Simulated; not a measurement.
LaPd$_{3}$ (Cu3Au type, space group No. 221), a = b = c = 4.231 Å, α = β = γ = 90.00°.

Relaxed with PBE.

### Question
Decompose the optical modes at the zone centre into irreducible representations, and say which are infrared and Raman allowed.

### Answer
Point group m-3m: Γ_opt = 2T1u + T2u. Infrared: T1u. Raman: none.

### Question
Assign frequencies (DFPT, the unnamed program at the PBE level (PAW)).

### Answer
T1u 93, T2u 115, T1u 146 cm⁻¹.

Space group Pm-3m (Cu3Au type). The first step of the workflow began from a Materials Project structure, measured or hypothetical; the Crystallography Open Database files this formula in space group No. 221, but the cells were not matched. Its standing as an ambient phase is unchecked. The cell was relaxed with PBE under the symmetry of its start; of distortions, only those at the zone centre were tested. The run is not spin-polarised. As this level gives no gap, phonon frequencies hold no LO–TO term and depend on the k-mesh and smearing (Fermi–Dirac, 0.1 eV here). Spin–orbit coupling is left out wherever it is not named.

Potentials: the later of the program's two PAW sets.
